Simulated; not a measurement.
## ²⁰⁹Bi NMR of the central transition in Bi2Te3

Cell: a COD entry whose atoms were relaxed with PBE, the cell held.

```
CELL_PARAMETERS angstrom
2.19300 1.26613 10.16567
-2.19300 1.26613 10.16567
0.00000 -2.53226 10.16567
ATOMIC_POSITIONS crystal
Bi 0.39998 0.39998 0.39998
Bi 0.60002 0.60002 0.60002
Te 0.00000 0.00000 0.00000
Te 0.20979 0.20979 0.20979
Te 0.79021 0.79021 0.79021
```

Atom numbers follow the list; atoms alike are taken as one site, whose name carries the number of the first.

All values are calculated (DFT, PBE, plane waves and PAW, scalar-relativistic, 420 eV cutoff, Γ-centred 12×12×12 k-points, Fermi–Dirac smearing 0.02 eV), not measured.

²⁰⁹Bi has I = 9/2 and Q = -516.0 mb (Pyykkö 2018); at 16.4 T its Larmor frequency is ν₀ = 114.2 MHz (from the bare nuclear moment; shielding lowers the observed one by a per cent or two). Only the quadrupole interaction is simulated: positions count from each site's isotropic chemical shift, and shift anisotropy, dipolar and J coupling are left out.

Q: Simulate the second-order pattern (static powder, Gaussian broadening 5 kHz) of site Bi (6 Te at 3.07–3.25 Å).

A: The calculation gives C_Q = -36.2 MHz and η = 0.00, so ν_Q = 1.51 MHz and the centre of gravity lies at -140 ppm (-16.0 kHz).

(offset (kHz), height): (-57.92, 8), (-53.90, 78), (-49.88, 100), (-45.85, 66), (-41.83, 52), (-37.81, 45), (-33.78, 41), (-29.76, 39), (-25.74, 36), (-21.71, 35), (-17.69, 34), (-13.67, 34), (-9.64, 33), (-5.62, 33), (-1.60, 31), (2.43, 27), (6.45, 27), (10.47, 29), (14.50, 32), (18.52, 37), (22.55, 46), (26.57, 71), (30.59, 55), (34.62, 5)

An axis of threefold or higher order runs through Bi, so V_zz lies along it and η is zero.

Spin–orbit coupling is left out, which by the program's warning shifts gradients at and beside heavy atoms such as Bi by some per cent, and by up to a factor of two. Newer work puts Q(²⁰⁹Bi) near −420 mb, which would lower these couplings by about a fifth. With a gap of 0.3 eV on this mesh, the gradients can still move by some per cent as the k-mesh gets denser.

Time and hardware: the run behind this (5 atoms in its input) needed 3.2 min (wall time) on one thread of Intel Xeon Platinum 8259CL (Skylake/Cascade Lake), with a peak memory of 1.5 GiB. Command: `dft run input.yaml --threads 1 --pin off --max-ram 3072MiB --backend cpu --events-out ev --progress --plain --runs-dir out`. The host was shared, and the program was a development build.
